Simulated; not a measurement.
Data:

Si:
```
Si
1.0
   -3.33018     3.33018     3.33018
    3.33018    -3.33018     3.33018
    3.33018     3.33018    -3.33018
Si
8
Direct
  0.20256   0.20256   0.20256
  0.50000   0.00000   0.29744
  0.29744   0.50000   0.00000
  0.00000   0.29744   0.50000
  0.79744   0.79744   0.79744
  0.50000   0.00000   0.70256
  0.70256   0.50000   0.00000
  0.00000   0.70256   0.50000
```

This is the PBE-relaxed structure.

Question: All from DFT-PBE with PAW potentials, unless another level is named. Predict the electronic character.

Answer: metallic (no gap).

Question: And the density of states at the Fermi level?

Answer: 0.06 states/eV per atom (mean over ±0.08 eV).

Space group Ia-3. The workflow started from an entry of the Crystallography Open Database (COD), which files this formula under 3 space groups. It is not the phase usual at ambient conditions (space group No. 227). The PBE relaxation kept the symmetry of its start; its stability against distortions is not shown here.

Potentials: the earlier of the program's two PAW sets.
